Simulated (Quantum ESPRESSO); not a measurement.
pw.x input (Quantum ESPRESSO 7.5; PBEsol, PseudoDojo standard norm-conserving files, fully relativistic):

```
&CONTROL
  calculation = 'scf'
  pseudo_dir = './pseudo'
  outdir = './out'
  tprnfor = .true.
  tstress = .true.
/
&SYSTEM
  ibrav = 0
  nat = 5
  ntyp = 2
  ecutwfc = 84.0
  ecutrho = 336.0
  occupations = 'smearing'
  smearing = 'fd'
  degauss = 0.002
  nbnd = 50
  noncolin = .true.
  lspinorb = .true.
  assume_isolated = '2D'
/
&ELECTRONS
  conv_thr = 5e-10
/
ATOMIC_SPECIES
F 18.9984 F.upf
Sn 118.7100 Sn.upf
CELL_PARAMETERS angstrom
  4.119069706000   0.000000000000   0.000000000000
  0.000000000000   4.119069706000   0.000000000000
  0.000000000000   0.000000000000  16.800000000000
ATOMIC_POSITIONS crystal
F   0.000000000000   0.000000000000   0.111753050700
F   0.500000000000   0.000000000000   0.000000000000
F   0.000000000000   0.500000000000   0.000000000000
F   0.000000000000   0.000000000000  -0.111753050700
Sn   0.000000000000   0.000000000000   0.000000000000
K_POINTS automatic
8 8 1 0 0 0
```

End of the output:

```
     total energy              =    -353.87989692 Ry
     estimated scf accuracy    <       0.00000017 Ry
     total energy              =    -353.87989698 Ry
     estimated scf accuracy    <       0.00000002 Ry
     total energy              =    -353.87989698 Ry
     estimated scf accuracy    <          2.6E-09 Ry
[...]
     the Fermi energy is    -9.0709 ev
!    total energy              =    -353.87989698 Ry
     estimated scf accuracy    <          7.7E-11 Ry
     smearing contrib. (-TS)   =       0.00000000 Ry
     internal energy E=F+TS    =    -353.87989698 Ry
     The total energy is F=E-TS. E is the sum of the following terms:
     one-electron contribution =   -2205.42358886 Ry
     hartree contribution      =    1108.93043514 Ry
     xc contribution           =     -87.10128545 Ry
     ewald contribution        =     829.71454218 Ry
     convergence has been achieved in  11 iterations
     Forces acting on atoms (cartesian axes, Ry/au):
     atom    1 type  1   force =     0.00000000    0.00000000    0.00037037
     atom    2 type  1   force =     0.00000000    0.00000000    0.00000000
     atom    3 type  1   force =     0.00000000    0.00000000    0.00000000
     atom    4 type  1   force =     0.00000000    0.00000000   -0.00037037
     atom    5 type  2   force =     0.00000000    0.00000000    0.00000000
     Total force =     0.000524     Total SCF correction =     0.000014
```
In a gapped system the printed Fermi energy is only some level inside the gap.

Geometry relaxed with PBEsol.
